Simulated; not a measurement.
SiC: a form to analyse

Input:

```yaml
crystal:
  lattice:
    - [3.12757, 0.00000, 0.00000]
    - [-1.56379, 2.70856, 0.00000]
    - [0.00000, 0.00000, 4.97926]
  atoms:
    - { symbol: Si, position: [0.33333, 0.66667, 0.25000] }
    - { symbol: Si, position: [0.66667, 0.33333, 0.75000] }
    - { symbol: C, position: [0.33333, 0.66667, 0.75000] }
    - { symbol: C, position: [0.66667, 0.33333, 0.25000] }
```

Problem. What is the symmetry of this crystal? Give space group, standard cell and sites.

Solution. Hexagonal, point group 6/mmm, Pearson symbol hP4; the primitive cell holds 4 atoms. Sites, in one of the equivalent choices of origin:

Space group P6₃/mmc (No. 194); a = b = 3.1276 Å, c = 4.9793 Å, α = β = 90.00°, γ = 120.00°

```tsv
atom	site	symmetry	x	y	z
Si	2c	-6m2	0.3333	0.6667	0.2500
C	2d	-6m2	0.6667	0.3333	0.2500
```

Relaxed structure: r2SCAN+D4, not spin-polarised. These elements were put into this structure type; it need not be a real phase. Analysis: spglib and pymatgen, 0.01 Å.
